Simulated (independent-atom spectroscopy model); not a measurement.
**X-ray reflectivity of Al / Ga₂O₃ / PbS / ZnSe / SiO₂**

Calculated: specular X-ray reflectivity by Parratt recursion with Névot-Croce roughness and Henke factors; no beam divergence or background; θ is the grazing angle of incidence, not 2θ. Photon energy 6930.3 eV; layers from the top.

```tsv
layer	density (g/cm³)	thickness (nm)	roughness of its top (nm)
Al	2.34	3.68	0.85
Ga₂O₃	5.08	50.2	0.48
PbS	6.66	51.4	0.2
ZnSe	5.2	3.58	0.2
SiO₂	2.2	substrate	0.79
```

(θ (°), log₁₀ R): (0.060, 0.00), (0.070, 0.00), (0.080, -0.01), (0.090, -0.01), (0.100, -0.01), (0.110, -0.01), (0.120, -0.01), (0.130, -0.01), (0.140, -0.01), (0.150, -0.01), (0.160, -0.01), (0.170, -0.01), (0.180, -0.01), (0.190, -0.02), (0.200, -0.02), (0.210, -0.02), (0.220, -0.02), (0.230, -0.02), (0.240, -0.02), (0.250, -0.02), (0.260, -0.03), (0.270, -0.03), (0.280, -0.03), (0.290, -0.04), (0.300, -0.04), (0.310, -0.04), (0.320, -0.05), (0.330, -0.06), (0.340, -0.08), (0.350, -0.11), (0.360, -0.21), (0.370, -0.67), (0.380, -0.47), (0.390, -0.89), (0.400, -1.33), (0.410, -0.93), (0.420, -0.97), (0.430, -1.25), (0.440, -1.76), (0.450, -1.82), (0.460, -1.49), (0.470, -1.48), (0.480, -1.57), (0.490, -1.75), (0.500, -2.24), (0.510, -2.58), (0.520, -2.16), (0.530, -2.06), (0.540, -2.08), (0.550, -2.07), (0.560, -2.23), (0.570, -2.74), (0.580, -3.52), (0.590, -2.96), (0.600, -2.80), (0.610, -2.73), (0.620, -2.59), (0.630, -2.58), (0.640, -2.81), (0.650, -3.40)

The reflectivity stays below one half from 0.37° on. Away from its ends the grid shows 5 minima deeper than 0.02 in log₁₀ R, and log₁₀ R is -3.4 at 0.65°.
